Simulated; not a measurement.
# Ba6LiNb2IrCl2O12: do the settings matter for the field gradients?

Cell: a Materials Project structure (computed, not necessarily an observed phase), atoms as given.

```
CELL_PARAMETERS angstrom
5.54118 -2.94428 0.00000
5.54118 2.94428 0.00000
-1.08470 0.00000 15.01141
ATOMIC_POSITIONS crystal
Ba 0.30687 0.30687 0.37765
Ba 0.31565 0.31565 0.79625
Ba 0.65689 0.65689 0.64168
Ba 0.65263 0.65263 0.92642
Ba 0.35726 0.35726 0.05817
Ba 0.71312 0.71312 0.19792
Li 0.49961 0.49961 0.27232
Nb 0.00312 0.00312 0.81459
Nb 0.00819 0.00819 0.18517
Ir 0.00571 0.00571 0.00458
Cl 0.64013 0.64013 0.40981
Cl 0.30476 0.30476 0.58297
O 0.70363 0.17516 0.91146
O 0.85005 0.33426 0.76348
O 0.68228 0.15671 0.25019
O 0.33426 0.85005 0.76348
O 0.85206 0.85206 0.74585
O 0.31442 0.82030 0.09645
O 0.15990 0.15990 0.25159
O 0.82030 0.31442 0.09645
O 0.85219 0.85219 0.07710
O 0.17516 0.70363 0.91146
O 0.15671 0.68228 0.25019
O 0.15629 0.15629 0.92726
```

Atom numbers follow the list; atoms alike are taken as one site, whose name carries the number of the first.

Reference run. The numbers come from a DFT calculation (PBE, plane waves and PAW, scalar-relativistic, 420 eV cutoff, Γ-centred 5×5×2 k-points, Fermi–Dirac smearing 0.02 eV).

Problem. The input is changed as follows: `hamiltonian.xc`: pbe → pbesol. What happens to V_zz (10²¹ V/m²) and η?

Solution. 

```
site  atom  V_zz reference  η reference  V_zz changed  η changed
 Ba1     1          -19.40         0.14        -19.11       0.13
 Ba2     2           -6.10         0.85         -5.91       0.86
 Ba3     3          -10.30         0.15         -9.99       0.14
 Ba5     5            9.37         0.12          9.17       0.14
 Ba6     6           13.49         0.84         13.37       0.83
  Li     7            0.62         0.77          0.61       0.77
 Nb8     8            6.14         0.52          6.22       0.52
 Nb9     9           -3.22         0.70         -3.14       0.69
  Ir    10           12.46         0.15         12.77       0.15
Cl11    11           -1.96         0.48         -2.00       0.49
Cl12    12            0.62         0.34          0.75       0.39
 O14    14           -1.53         0.39         -1.56       0.50
 O15    15           -1.97         0.80         -1.94       0.75
 O17    17            1.72         0.62          1.85       0.57
```

The largest change of V_zz is on Ir, from 12.46 to 12.77. In per cent, |V_zz| changes by -3 to -1 on Ba, -2 on Li, -2 to +1 on Nb, +2 on Ir, +2 to +20 on Cl, -1 to +8 on O (all sites that start above 0.5). The table leaves out 6 of the 20 sites, with |V_zz| up to 8.29; their tensors move by 0.20 at most along any direction. The statements above cover all sites. Its pressure is -5 GPa, against -2 GPa in the reference run. SCF iterations: 12 and 12.

On the reference run: The largest force is 0.5 eV/Å, so the atoms aren't at the calculated equilibrium and relaxing them would move these values. Spin–orbit coupling is left out, which by the program's warning shifts gradients at and beside heavy atoms such as Ir by some per cent, and by up to a factor of two. With these PAW files V_zz is typically within 2 to 3 % of all-electron values, but misses above 10 % occur on Li.

Time and hardware: of two timed runs behind this (inputs of 24 atoms), the shorter took 2.1 min of wall time and the longer 2.3 min, on 2 threads of Arm Neoverse V2. Launch command: `dft run input.yaml --threads 2 --pin off --max-ram 5120MiB --backend cpu --events-out ev --progress --plain --runs-dir out`. The hosts were shared with other jobs. The program was a development build.
